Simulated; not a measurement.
HgS (zinc blende)

```yaml
crystal:
  lattice:
    - [0.00000, 2.96421, 2.96421]
    - [2.96421, 0.00000, 2.96421]
    - [2.96421, 2.96421, 0.00000]
  atoms:
    - { symbol: S, position: [0.25000, 0.25000, 0.25000] }
    - { symbol: Hg, position: [0.00000, 0.00000, 0.00000] }
```

The volume is varied about the relaxed value V₀ at fixed cell shape. Symmetry pins the atoms to their sites.

All values below come from r2SCAN (plane waves to 500 eV, PAW, scalar-relativistic). k mesh 10×10×10 (Γ-centred), Fermi-Dirac smearing 0.05 eV. Compression counts positive. At this level the bands of HgS touch or barely overlap. HgS was relaxed with its symmetry unable to fall. Spin-orbit coupling is left out, though Hg is heavy.

At one point of the scan the stress tensor (GPa) is:

```
    3.2      0.0      0.0
    0.0      3.2      0.0
    0.0      0.0      3.2
```

Q: Which point is it?
A) V/V₀ = 0.940
B) V/V₀ = 0.976
C) V/V₀ = 0.952
D) V/V₀ = 0.988

A: C, V/V₀ = 0.952

(A scan under strain: stresses follow from slopes of the energy per volume, elastic moduli from its curvatures.)
